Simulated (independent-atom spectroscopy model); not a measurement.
# X-ray reflectivity of Ti / Si₃N₄ / Si / La / GaN

Model calculation of the specular X-ray reflectivity by Parratt recursion with Névot-Croce roughness and Henke factors; no beam divergence or background; θ is the grazing angle of incidence, not 2θ. Photon energy 17479.3 eV; layers from the top.

```csv
layer,density (g/cm³),thickness (nm),roughness of its top (nm)
Ti,4,36.1,0.91
Si₃N₄,3.11,33.4,0.23
Si,2.1,17.4,0.11
La,5.43,7.12,0.5
GaN,6.15,substrate,0.33
```

(θ (°), log₁₀ R): (0.060, -0.01), (0.070, -0.01), (0.080, -0.01), (0.090, -0.02), (0.100, -0.02), (0.110, -0.03), (0.120, -0.05), (0.130, -0.09), (0.140, -0.22), (0.150, -0.27), (0.160, -0.94), (0.170, -1.55), (0.180, -1.12), (0.190, -2.01), (0.200, -1.55), (0.210, -2.08), (0.220, -1.85), (0.230, -1.96), (0.240, -2.10), (0.250, -2.19), (0.260, -2.43), (0.270, -2.84), (0.280, -2.12), (0.290, -2.40), (0.300, -2.41), (0.310, -2.39), (0.320, -2.59), (0.330, -2.38), (0.340, -3.65), (0.350, -2.71), (0.360, -4.27), (0.370, -3.03), (0.380, -3.78), (0.390, -2.78), (0.400, -3.96), (0.410, -3.22), (0.420, -3.70), (0.430, -3.66), (0.440, -3.29), (0.450, -4.10), (0.460, -4.04), (0.470, -4.14), (0.480, -4.31), (0.490, -4.02), (0.500, -4.04), (0.510, -3.78), (0.520, -4.27), (0.530, -3.63), (0.540, -4.29), (0.550, -3.48), (0.560, -3.83), (0.570, -4.21), (0.580, -4.30), (0.590, -4.35), (0.600, -4.30), (0.610, -4.57), (0.620, -3.95), (0.630, -4.26), (0.640, -4.05), (0.650, -4.68)

The reflectivity stays below one half from 0.16° on. Away from its ends the grid shows 18 minima deeper than 0.02 in log₁₀ R, and log₁₀ R is -4.7 at 0.65°. Above the critical angle this step would barely resolve the fastest fringes.
